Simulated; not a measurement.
According to DFT-r²SCAN with PAW potentials, AlN in the rock salt structure (Fm-3m) relaxes to a = 4.038 Å. Al has 6 nearest neighbours from 2.02 Å (octahedral); N has 6 nearest neighbours from 2.02 Å (octahedral). Against the elements it lies at -1.46 eV/atom, with no fitted shifts.

It is gapped at this level: 5.52 eV (indirect). The valence maximum lies at Γ and the conduction minimum at X (3 equivalent valleys). The electron mass is 0.34, 0.34, 0.57 mₑ (principal values).

The bulk modulus is 276 GPa. The relaxed-ion elastic constants in GPa are C11 = 467, C12 = 181, C44 = 339. The elastic constants imply a Debye temperature near 1230 K.

This is a known high-pressure phase of the composition, computed here at zero pressure and temperature. The cell was relaxed with r²SCAN under the symmetry of its start; whether a distortion lowers the energy is not shown. The references are the lowest solids computed at this level, not always the standard phases (solids in place of the gases).

Potentials: the later of the program's two PAW sets.
